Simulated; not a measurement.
MgS (wurtzite, P6_3mc) at seven volumes, HSE06 (plane waves, PAW), shape and atoms relaxed at each. One row is withheld.

| V (Å³/atom) | P (GPa) | gap on the k-mesh (eV) |
|---|---|---|
| 20.646 | 6.70 | 4.97 |
| 21.326 | 4.14 | 4.83 |
| 22.007 | 1.93 | 4.69 |
| 22.688 | 0.00 | 4.53 |
| 23.368 | -1.66 | 4.37 |
| 24.049 | ? | ? |
| 24.730 | -4.30 | 4.09 |

### Question
Fit the shown pressures and predict the withheld one.

### Answer
P = (3/2)B₀(x^(7/2) − x^(5/2))[1 + (3/4)(B′ − 4)(x − 1)] with x = (V₀/V)^(2/3). Least squares on the six rows gives V₀ = 22.690 Å³/atom, B₀ = 59.1 GPa, B′ = 3.89. At V = 24.049, x = 0.9620 and P = -3.07 GPa. The run itself gave -3.08 GPa.

### Question
Do the same for the gap.

### Answer
A parabola in y = ln(V/V₀) gives E_g = 4.53 + (-4.9)y + (-3)y² eV; at y = 0.0582 that is 4.23 eV. The run gave 4.23 eV.

The cell is a constructed one: a structure type filled with these elements; the Crystallography Open Database copy checked does not list it. COD files the formula under space group No. 225, so this cell is another polymorph or a model. Whether it is the stable phase at ambient conditions was not checked. Symmetry was held in the HSE06 relaxation; its stability against distortions is not shown here.

Potentials: the later of the program's two PAW sets.
